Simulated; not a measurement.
**CeNiC2-type PaCrC₂**

The computed numbers are results of PBE+U (U_eff = 3 eV on Pa 5f), scalar-relativistic (collinear spin) in a plane-wave PAW code at 420 eV, Γ-centred 6×6×6 mesh, 0.05 eV Gaussian smearing; PAW files: the program's generated set soft_2.

```
Pa Cr C
1.0
     3.71859    0.00000    0.00000
     0.00000    2.35091    3.06238
     0.00000   -2.35091    3.06238
Pa Cr C
1 1 2
Direct
  0.00000 0.98815 0.98815
  0.50000 0.39869 0.39869
  0.50000 0.55173 0.86424
  0.50000 0.86424 0.55173
```

The cell came from substitution into a structure type; whether the compound takes it is for experiment to say.

Starting moments (μB, in the order of the atoms): 0.79, -1.56, 0.0, 0.0.

The open shells were started in several ways at this geometry.

(1) Which starts reach the lowest state found, and how high do the others end?
- carried from the relaxation
- from atoms, symmetry kept, no search for lower states
- from atoms, default search
- typed occupation matrices (real harmonics drawn at random), symmetry off
- typed occupation matrices (random orbitals), symmetry off
- from atoms, wider search

Answer:

(1) 
```tsv
start	above the lowest (meV/atom)	gap on the mesh (eV)	P (GPa)	largest spin moment (μB)	natural occupations	electrons by representation
carried from the relaxation	0.0	metal	0.1	1.43	Pa1 up: 0.03 0.03 0.04 0.05 0.07 0.10 0.87; Pa1 down: 0.03 0.03 0.05 0.05 0.05 0.07 0.08	0.9 in B1
from atoms, symmetry kept, no search for lower states	55.4	metal	-4.9	1.01	Pa1 up: 0.04 0.04 0.05 0.06 0.08 0.11 0.40; Pa1 down: 0.04 0.04 0.05 0.06 0.06 0.08 0.40	0.4 in B1
from atoms, default search	0.0	metal	0.1	1.43	Pa1 up: 0.03 0.03 0.04 0.05 0.07 0.10 0.87; Pa1 down: 0.03 0.03 0.05 0.05 0.05 0.07 0.08	0.9 in B1
typed occupation matrices (real harmonics drawn at random), symmetry off	16.4	metal	-3.8	0.66	Pa1 up: 0.03 0.03 0.04 0.05 0.05 0.07 0.09; Pa1 down: 0.04 0.04 0.06 0.06 0.07 0.09 0.79	0.9 in B1
typed occupation matrices (random orbitals), symmetry off	0.0	metal	0.1	1.43	Pa1 up: 0.03 0.03 0.04 0.05 0.07 0.10 0.87; Pa1 down: 0.03 0.03 0.05 0.05 0.05 0.07 0.08	0.9 in B1
from atoms, wider search	0.0	metal	0.1	1.43	Pa1 up: 0.03 0.03 0.04 0.05 0.07 0.10 0.87; Pa1 down: 0.03 0.03 0.05 0.05 0.05 0.07 0.08	0.9 in B1
```

4 of 6 starts end within 2 meV/atom of the lowest state.

Representations are the program's labels for the first open shell's part-filled spin channel, by the site's point group or the nearest higher one; shares under 0.25 are left out.

«typed occupation matrices (real harmonics drawn at random), symmetry off» didn't keep its typed occupations; «typed occupation matrices (random orbitals), symmetry off» didn't keep its typed occupations

«from atoms, symmetry kept, no search for lower states» was flagged as a possible saddle point

Of the lowest state: Open d and f shells can converge to several self-consistent states; each row is the one that its run reached. Spin–orbit coupling, which matters for such heavy elements, is left out. Site moments are of spin, integrated over atomic spheres. A U this large suits insulating oxides and halides; in metallic or weakly ionic compounds it tends to overlocalise the f shell and to swell the cell, often by several per cent. Moments, order and f weight that it makes in a metal aren't predictions. The k-mesh is coarse, so small energy differences aren't converged.

Time and hardware: 7 of the runs behind this (inputs of 4 atoms) needed 18 s to 2.1 min of wall time each (median 51 s), on 2 threads (processor not recorded). The program was a development build.
